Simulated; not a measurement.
Ta3Sn:
```cif
data_Sn4Ta12
_chemical_formula_sum 'Sn4 Ta12'
_space_group_name_H-M_alt 'Fm-3m'
_space_group_IT_number 225
_space_group_name_Hall '-F 4 2 3'
_cell_length_a 6.63389
_cell_length_b 6.63389
_cell_length_c 6.63389
_cell_angle_alpha 90.000
_cell_angle_beta 90.000
_cell_angle_gamma 90.000
loop_
_atom_site_label
_atom_site_type_symbol
_atom_site_symmetry_multiplicity
_atom_site_Wyckoff_symbol
_atom_site_fract_x
_atom_site_fract_y
_atom_site_fract_z
_atom_site_occupancy
Sn1 Sn 4 a 0.00000 0.00000 0.00000 1
Ta1 Ta 4 b 0.50000 0.50000 0.50000 1
Ta2 Ta 8 c 0.25000 0.25000 0.25000 1
```
(The calculation used a cell of 4 atoms; values per cell refer to that cell.)

Relaxed with PBEsol.

Question: Decompose the optical modes at the zone centre into irreducible representations, and say which are infrared and Raman allowed.

Answer: Point group m-3m: Γ_opt = 2T1u + T2g. Infrared: T1u. Raman: T2g.

Question: Assign frequencies (DFPT, PBEsol in a plane-wave PAW code).

Answer: T2g 96, T1u 138, T1u 190 cm⁻¹.

A made-up cell: these elements were put on the sites of a structure type; neither database checked (COD, Materials Project) lists it. COD files the formula under space group No. 223, so this cell is another polymorph or a model. Its standing as an ambient phase is unchecked. The cell was relaxed with PBEsol under the symmetry of its start. At this level the phase is mechanically unstable. The run is not spin-polarised. As this level gives no gap, phonon frequencies hold no LO–TO term and depend on the k-mesh and smearing (Fermi–Dirac, 0.1 eV here). Spin–orbit coupling is left out wherever it is not named.

Potentials: the earlier of the program's two PAW sets. The files were generated under PBE; for other functionals the program regenerates the frozen cores, and for LDA and PBEsol the local potential too.
